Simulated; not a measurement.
Question: Each is relaxed and computed with DFT-PBE+D3(BJ) with PAW potentials. Which is the only one with a gap?
A) C8H4FeN6Ni, the Hofmann framework Fe(pyrazine)[Ni(CN)4], Pmmm (Pearson symbol oP20)
B) BaC8, P6/mmm (C on 6l, C on 2c, Ba on 1b)
C) NaC8, P6/mmm (C on 6l, C on 2c, Na on 1b)
D) MnC6, P6/mmm (C on 6j, Mn on 1b)

Answer: A, C8H4FeN6Ni, Pmmm (Pearson symbol oP20). C8H4FeN6Ni: gap 1.04 eV (indirect), with iron set to low spin (no unpaired electrons); BaC8: metal; NaC8: metal; MnC6: metal. Spin orders computed, not proven ground states: MnC6, P6/mmm (C on 6j, Mn on 1b) ferromagnetic. Constructed cells (the framework built from its parts, the others as graphite with metal atoms put between its layers): C8H4FeN6Ni, Pmmm (Pearson symbol oP20); BaC8, P6/mmm (C on 6l, C on 2c, Ba on 1b); NaC8, P6/mmm (C on 6l, C on 2c, Na on 1b); MnC6, P6/mmm (C on 6j, Mn on 1b). All cells were relaxed under the symmetry of their starts (and spin orders); stability against distortions was not tested throughout. Rows with no word on spin ran without spin polarisation. Scalar-relativistic: spin–orbit coupling is off unless named, which matters more the heavier the elements.

Potentials: the later of the program's two PAW sets.
